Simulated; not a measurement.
CuI: hydrostatic pressure series

All numbers below come from DFT PBEsol, scalar-relativistic, plane waves, PAW. Settings: 420 eV cutoff, 6×6×4 k-mesh, Gaussian smearing of 0.02 eV, no spin polarisation.

The relaxed crystal:

```
Cu I
1.0
     4.18796    0.00000    0.00000
    -2.09398    3.62688    0.00000
     0.00000    0.00000    6.89574
Cu I
2 2
Direct
  0.66667 0.33333 0.87376
  0.33333 0.66667 0.37376
  0.66667 0.33333 0.50124
  0.33333 0.66667 0.00124
```

Cell and atoms are relaxed at each pressure within the symmetry of the start, at zero temperature, so transitions that lower the symmetry aren't seen. The k-mesh given is that at zero pressure and may differ at others. a, b and c are the lengths of the cell vectors above. Gaps are Kohn–Sham gaps over the whole zone.

Spin-orbit coupling is left out, which matters for the bands and energies of heavy elements.

| P (GPa) | V (Å³/atom) | V/V0 | a (Å) | b (Å) | c (Å) |
| --- | --- | --- | --- | --- | --- |
| -3 | 28.19 | 1.077 | 4.297 | 4.297 | 7.054 |
| 0 | 26.19 | 1.000 | 4.188 | 4.188 | 6.896 |
| 3 | 24.83 | 0.948 | 4.110 | 4.110 | 6.788 |
| 8 | 23.23 | 0.887 | 4.011 | 4.011 | 6.668 |
| 15 | 21.67 | 0.828 | 3.904 | 3.904 | 6.567 |
| 30 | 19.52 | 0.745 | 3.719 | 3.719 | 6.516 |
| 60 | 16.74 | 0.639 | 3.349 | 3.349 | 6.892 |

Q: What bulk modulus and pressure derivative fit these points?

A: A third-order Birch–Murnaghan fit gives B0 = 54 GPa and B0' = 4.1.

Q: Which cell vector or vectors give way most up to 60 GPa?

A: a and b: the changes are a -20.0 %, b -20.0 %, c -0.1 %.

Q: What does pressure do to the gap?

A: The gaps are 1.02 eV at -3 GPa, 1.22 eV at 0 GPa, 1.38 eV at 3 GPa, 1.59 eV at 8 GPa, 1.80 eV at 15 GPa, 1.48 eV at 30 GPa, metal at 60 GPa. It closes between 30 and 60 GPa.

This wurtzite form isn't the usual stable structure of the compound.

Timing: 13 of the runs behind this (inputs of 4 atoms) took 19 s to 2.3 min of wall time each (median 32 s), on one thread of AMD EPYC 7R43 (Zen 3) or Arm Neoverse V1. Among them: PBEsol cell relaxation, 59 s. Launch command: `dft run input.yaml --threads 1 --pin off --max-ram 2560MiB --backend cpu --events-out ev --progress --plain --runs-dir out`. The hosts were shared with other jobs. The program was a development build.
